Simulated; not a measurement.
A starting guess for ScIr3C:

```
CELL_PARAMETERS angstrom
      4.00760     0.00000     0.00000
      0.00000     4.00760     0.00000
      0.00000     0.00000     4.00760
ATOMIC_POSITIONS crystal
  Sc 0.00000 0.00000 0.00000
  Ir 0.00000 0.50000 0.50000
  Ir 0.50000 0.00000 0.50000
  Ir 0.50000 0.50000 0.00000
  C  0.50000 0.50000 0.50000
```

Q: What pressure does PBE (plane waves, PAW) find here?

A: 27.9 GPa.

Q: Cell and atoms are relaxed under the start's symmetry. What changes?

A: The volume grows by 9.5 % and the energy changes by -98 meV/atom; space group Pm-3m. Structure at the end of this first relaxation, on a coarse k-mesh:
```
CELL_PARAMETERS angstrom
      4.13014     0.00000     0.00000
      0.00000     4.13014     0.00000
      0.00000     0.00000     4.13014
ATOMIC_POSITIONS crystal
  Sc 0.00000 0.00000 0.00000
  Ir 0.00000 0.50000 0.50000
  Ir 0.50000 0.00000 0.50000
  Ir 0.50000 0.50000 0.00000
  C  0.50000 0.50000 0.50000
```

The start of the workflow was typed in or built on a structure type; neither database checked (COD, Materials Project) lists it. Its standing as an ambient phase is unchecked. The cell was relaxed with PBE under the symmetry of its start; its stability against distortions is not shown here. No spin polarisation was allowed. Spin–orbit coupling is left out wherever it is not named.

Potentials: the earlier of the program's two PAW sets.
